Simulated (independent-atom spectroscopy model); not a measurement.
Model calculation of the specular X-ray reflectivity by Parratt recursion with Névot-Croce roughness and Henke factors; no beam divergence or background; θ is the grazing angle of incidence, not 2θ. Photon energy 8047.8 eV (λ = 1.5406 Å).

Question: A film of Zr lies on Si (density 2.33 g/cm³, roughness 0.49 nm). What thickness, density and surface roughness give this curve?

```csv
θ (°),log₁₀ R
0.07,-0.01
0.09,-0.01
0.11,-0.02
0.13,-0.02
0.15,-0.03
0.17,-0.03
0.19,-0.04
0.21,-0.04
0.23,-0.05
0.25,-0.06
0.27,-0.07
0.29,-0.10
0.31,-0.15
0.33,-0.38
0.35,-0.60
0.37,-1.04
0.39,-0.93
0.41,-1.49
0.43,-1.24
0.45,-1.39
0.47,-1.93
0.49,-1.54
0.51,-1.65
0.53,-2.25
0.55,-1.90
0.57,-1.81
0.59,-2.29
0.61,-2.41
0.63,-2.04
0.65,-2.20
0.67,-2.82
0.69,-2.46
0.71,-2.26
0.73,-2.58
0.75,-3.09
0.77,-2.58
0.79,-2.50
0.81,-2.91
0.83,-3.24
0.85,-2.74
```

Answer: The curve was made with thickness 52.5 nm, density 5.77 g/cm³ and roughness 0.48 nm. In a fit the fringe spacing fixes the thickness, the fringe contrast, and the critical angle where the film's is the higher one, the density, and the decay at high angle the roughness. Three successive clear minima on this grid, from 0.67° to 0.83°, give λ/(2Δsin θ) ≈ 55 nm without a refraction correction.
